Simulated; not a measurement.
BaS:
```yaml
crystal:
  lattice:
    - [4.46182, 0.00000, 0.00000]
    - [0.00000, 4.46182, 0.00000]
    - [0.00000, 0.00000, 33.00000]
  atoms:
    - { symbol: Ba, position: [0.00000, 0.50000, 0.45267] }
    - { symbol: S, position: [0.50000, 0.00000, 0.45344] }
    - { symbol: S, position: [0.00000, 0.50000, 0.54656] }
    - { symbol: Ba, position: [0.50000, 0.00000, 0.54733] }
```
The layer is periodic in x and y and isolated along z.

Relaxed with PBE. Special points in fractions of this cell's reciprocal vectors: M (0.500, 0.500, 0.000); Γ (0.000, 0.000, 0.000); X (0.000, 0.500, 0.000).

Question: List the band energies nearest the valence-band maximum at these points for PBE with spin–orbit coupling in a plane-wave PAW code.

Answer: In eV from the valence-band maximum; about four levels below and three above (degenerate sets whole), none deeper than 8.9 eV; … stands for higher levels left out; points with the same levels are listed once.

| k | below | above |
|---|---|---|
| M | -0.20 -0.20 -0.20 -0.20 | 2.82 2.82 2.82 2.82 |
| Γ | -0.06 -0.06 0.00 0.00 | 2.29 2.29 2.72 2.72 |
| X | -0.76 -0.76 -0.76 -0.76 | … |

Space group P4/nmm (square). The layer was typed in or built on a layer type; whether it exists free-standing was not checked. Symmetry was held in the PBE relaxation; its stability against distortions is not shown here.

Potentials: the later of the program's two PAW sets.
